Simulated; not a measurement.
AgI:
```
CELL_PARAMETERS angstrom
      4.65065     0.00000     0.00000
     -2.32532     4.02758     0.00000
      0.00000     0.00000     7.59731
ATOMIC_POSITIONS crystal
  I  0.33333 0.66667 0.00255
  I  0.66667 0.33333 0.50255
  Ag 0.33333 0.66667 0.62745
  Ag 0.66667 0.33333 0.12745
```

Tensor components refer to the Cartesian frame of this cell.

Problem. Give the high-frequency dielectric tensor and the Born effective charge tensors of the independent atoms from DFPT, r²SCAN in a plane-wave PAW code.

Solution. 
ε∞:
```
4.56  0.00  0.00
0.00  4.56  0.00
0.00  0.00  4.64
```
Z* of atom 1 (I), rows: field, columns: displacement, in e:
```
-1.20   0.00   0.00
 0.00  -1.20   0.00
 0.00   0.00  -1.24
```
Z* of atom 3 (Ag), rows: field, columns: displacement, in e:
```
1.20  0.00  0.00
0.00  1.20  0.00
0.00  0.00  1.24
```

Static charges for comparison (Bader): I1 -0.35, Ag3 +0.35 e. Born charges measure polarisation by displacement and can exceed these by far.

Space group P6_3mc (wurtzite). The r²SCAN relaxation kept the symmetry of its start; of distortions, only those at the zone centre were tested. No spin polarisation was allowed. Spin–orbit coupling is left out wherever it is not named.

Potentials: the later of the program's two PAW sets.
